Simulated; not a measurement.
Crystals of one structure type (zinc blende) and one family of elements, relaxed and computed with an electronic-structure code at the PBE level (PAW).

```
crystal  gap (eV)  electron conductivity mass (mₑ)
-------  --------  -------------------------------
MgTe         2.33                             0.17
BeSe         2.67                             0.35
BeS          3.15                                ?
CaO          3.27                             0.43
```

Q: Fit a straight line to ln m* against ln E_g and predict the withheld value.

A: Least squares on the 3 shown rows: ln m* = 2.60 × ln E_g + (-3.833), with a scatter of 16 %. For BeS this gives 0.43. The run itself gave 0.37, within the scatter. The line is only empirical: the conduction band minimum lies at Γ in MgTe but near X in BeSe and BeS, so masses of different valleys are mixed.

Typed or built starts, not in the databases checked: CaO, zinc blende. Not the usual ambient phase: CaO and MgTe, zinc blende. All cells were relaxed under the symmetry of their starts (and spin orders); stability against distortions was not tested throughout. Spin–orbit coupling is left out wherever it is not named.

Potentials: the later of the program's two PAW sets.
